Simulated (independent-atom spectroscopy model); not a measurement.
# X-ray fluorescence of CoSi

Material: CoSi, density 6.613 g/cm³ (from a cell in the Crystallography Open Database). Calculated with the Sherman equation for a thick sample under monochromatic light: primary fluorescence only, ideal detector. Only a fixed set of main lines is modelled (Kα, Kβ; from Sc Lℓ, Lη, Lα, Lβ1-4,6,15, Lγ1-3; from Gd Mα and Mβ, which are rough), and Siegbahn partners within 80 eV are merged at their weighted mean. Lines under 1 keV or 0.3 % are left out.

Conditions: 40 keV photons, incidence 45°, take-off 45° from the surface.

```
energy (keV)  assignment  relative intensity  depth (μm)
       6.925    Co Kα1,2               100.0          14
       7.649    Co Kβ1,3                17.6          18
```

The depth is the 1/e sampling depth of each line in this geometry.

No peak is listed for Si: its lines are not excited, lie outside the range or fall under the cut.
